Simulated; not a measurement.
An input:

Input:
```yaml
crystal:
  lattice:
    - [3.9510775524, 0.0, 0.0]
    - [-1.9755387762, 3.4217335327, 0.0]
    - [0.0, 0.0, 16.67496]
  atoms:
    - { symbol: Ge, position: [0.0, 0.0, 0.33225] }
    - { symbol: Ge, position: [0.0, 0.0, 0.66775] }
    - { symbol: Sb, position: [0.3333333333, 0.6666666667, 0.11266] }
    - { symbol: Sb, position: [0.6666666667, 0.3333333333, 0.88734] }
    - { symbol: Te, position: [0.0, 0.0, 0.0] }
    - { symbol: Se, position: [0.3333333333, 0.6666666667, 0.79011] }
    - { symbol: Se, position: [0.6666666667, 0.3333333333, 0.20989] }
    - { symbol: Se, position: [0.3333333333, 0.6666666667, 0.41104] }
    - { symbol: Se, position: [0.6666666667, 0.3333333333, 0.58896] }
kpoints:
  mp_grid: { grid: [7, 7, 2] }
basis: { xc_grid: 2 }
hamiltonian:
  xc: pbe
  dispersion: d3bj
  pseudopotentials: { kind: paw }
scf:
  occupations: { method: gaussian, width: 0.05 }
relax:
  f_tol: 0.02
  max_steps: 150
  cell: {}
output: { eigenvalues: true }
```

### Question
How many symmetry operations and irreducible k-points will the run report?

### Answer
12 operations, 16 of 98 k-points.

### Question
With a cutoff of 420 eV, how many plane waves at Γ?

### Answer
4459.

It took very roughly 4 core-minutes on shared server cores.

Space group P-3m1. The start of the workflow was typed in or built on a structure type; neither database checked (COD, Materials Project) lists it. Whether it is the stable phase at ambient conditions was not checked. The PBE+D3(BJ) relaxation kept the symmetry of its start; its stability against distortions is not shown here. Spin–orbit coupling is left out wherever it is not named.

Potentials: the later of the program's two PAW sets.

The program is a plane-wave DFT code.
